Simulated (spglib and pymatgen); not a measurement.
This cell was written in a non-standard basis with a shifted origin.

```xyz
9
Lattice="2.3336 4.0420 0.0000 -2.3336 4.0420 -5.1828 0.0000 0.0000 5.1828" Properties=species:S:1:pos:R:3 pbc="T T T"
Be    -1.7607     3.6753    -4.0477
Be    -0.3548     5.5583    -2.3200
Be    -0.3548     1.7924    -0.5924
F     -0.3293     0.7541     0.5595
F     -0.3293     6.5965    -3.4720
F      1.0670     2.0134     4.0148
F     -0.8742     4.2165    -2.8957
F     -0.8742     3.1342    -0.0168
F      1.0670     5.3372    -1.7444
```

Task: Determine the space group and list the independent atoms.

Result: Trigonal, point group 32, Pearson symbol hP9; the primitive cell holds 9 atoms. Sites, in one of the equivalent choices of origin:

Space group P3₁21 (No. 152); a = 4.667 Å, b = 4.667 Å, c = 5.183 Å, α = 90.00°, β = 90.00°, γ = 120.00°

```
atom  site  symmetry       x       y       z
----  ----  --------  ------  ------  ------
Be      3a       .2.  0.5342  0.5342  0.0000
F       6c         1  0.4112  0.2773  0.2223
```

The structure is the DFT-relaxed one (GGA, GGA+U or r2SCAN) of Materials Project entry mp-15951. By spglib and pymatgen, symprec 0.01 Å.
